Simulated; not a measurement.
GaSe in space group R3m (No. 160; Ga on 3a, Ga on 3a, Se on 3a, Se on 3a), PBE (plane waves, PAW). The conduction-band minimum lies at T, with 1 equivalent valley. Second derivatives d²E/dk² of the lowest band at one valley (eV·Å²), along Cartesian directions:

```json
[
 {"direction": "[100]", "d²E/dk²": "56.08"},
 {"direction": "[010]", "d²E/dk²": "56.08"},
 {"direction": "[001]", "d²E/dk²": "27.47"},
 {"direction": "[110]", "d²E/dk²": "56.08"},
 {"direction": "[101]", "d²E/dk²": "41.81"},
 {"direction": "[011]", "d²E/dk²": "41.82"}
]
```

Problem. Find the principal effective masses, the density-of-states mass and the conductivity mass.

Solution. Off-diagonal terms follow from H_xy = H[110] − (H_xx + H_yy)/2, and m*/mₑ = 7.620 eV·Å² over each eigenvalue: 0.14, 0.14, 0.28. One valley's DOS mass (m₁m₂m₃)^(1/3) = 0.17, conductivity mass 3/(Σ 1/mᵢ) = 0.16 mₑ.

Problem. What effective density of states Nc follows at 300 K for parabolic valleys?

Solution. Nc = 2.509e19 × 1 × (0.17)^(3/2) ≈ 1.8e18 cm⁻³.

The first step of the workflow began from a Materials Project structure, measured or hypothetical; the Crystallography Open Database copy checked does not list it. It is not the phase usual at ambient conditions (space group No. 194). Symmetry was held in the PBE relaxation; whether a distortion lowers the energy is not shown. A crystal of weakly bound layers computed without a dispersion correction: the cell and the soft elastic constants depend strongly on that. Spin–orbit coupling is left out wherever it is not named.

Potentials: the later of the program's two PAW sets.

Edges and masses are those of Kohn–Sham bands, whose gap is no quasiparticle gap.
